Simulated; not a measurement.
Starting cell, ZrSe₂ (CdI2 type):

```
CELL_PARAMETERS angstrom
      3.78852     0.00000     0.00000
     -1.89426     3.28095     0.00000
      0.00000     0.00000     6.18210
ATOMIC_POSITIONS crystal
  Zr 0.00000 0.00000 0.00000
  Se 0.33333 0.66667 0.25371
  Se 0.66667 0.33333 0.74629
```

Scan: atom 3 (Se, nearest neighbour Zr at 2.692 Å; its periodic images, 3.8 Å or more away, move with it) is displaced along Cartesian [110], direction (0.707, 0.707, 0.000) in Cartesian axes, by s. The other atoms stay.

Calculation: r2SCAN+rVV10 (plane waves to 500 eV, PAW, scalar-relativistic). k mesh 8×8×5 (Γ-centred), Fermi-Dirac smearing 0.05 eV. The energy includes the smearing's −TS. ZrSe2 is run without spin polarisation. ZrSe2 was relaxed with its symmetry unable to fall. ΔE is measured from the undisplaced structure.

```csv
s (Å),ΔE (meV/cell)
-0.540,797
-0.432,474
-0.324,248
-0.216,103
-0.108,24
0.000,0
0.108,21
0.216,withheld
0.324,176
0.432,300
0.540,450
```

### Question
Fit a polynomial form (powers 2, 3, 4) to the given rows and predict ΔE at s = 0.216.

### Answer
Least squares on the 10 given rows: ΔE = (1954)·s² + (-1096)·s³ + (633.9)·s⁴, in meV/cell with s in Å; root-mean-square residual 1.0 meV/cell. At 0.216 the fit gives 82 meV/cell; the calculation gives 82 meV/cell, the same to the digits shown. The quadratic term alone would give 91 meV/cell.

(A displaced cell: forces are minus the slopes of the energy, force constants its curvatures, and phonons follow from these.)
